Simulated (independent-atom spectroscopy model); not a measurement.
Ion backscattering of CaTbMn₂O₆

Material: CaTbMn₂O₆, density 5.941 g/cm³ (from a DFT-relaxed cell). Simulated ion backscattering from a thin film (Rutherford cross sections with L'Ecuyer screening, mean atomic weights, no energy loss or resonances); ideal resolution, and atoms about as light as the ion give no peak.

Input settings:

```yaml
task: "rbs"
elements: ["Ca", "Tb", "Mn", "O"]
counts: [1, 1, 2, 6]
density: 5.941   # g/cm^3
ion: "Li"
ion_energy: 2.0   # MeV
scattering_angle: 165   # deg
```

Conditions: 2 MeV ⁷Li ions, scattering angle 165°.

| energy (keV) | assignment | relative intensity | kinematic factor | cross section (b/sr) |
| --- | --- | --- | --- | --- |
| 314 | O | 6.1 | 0.1570 | 0.127 |
| 998 | Ca | 9.1 | 0.4988 | 1.13 |
| 1207 | Mn | 29.2 | 0.6035 | 1.82 |
| 1681 | Tb | 100.0 | 0.8406 | 12.4 |
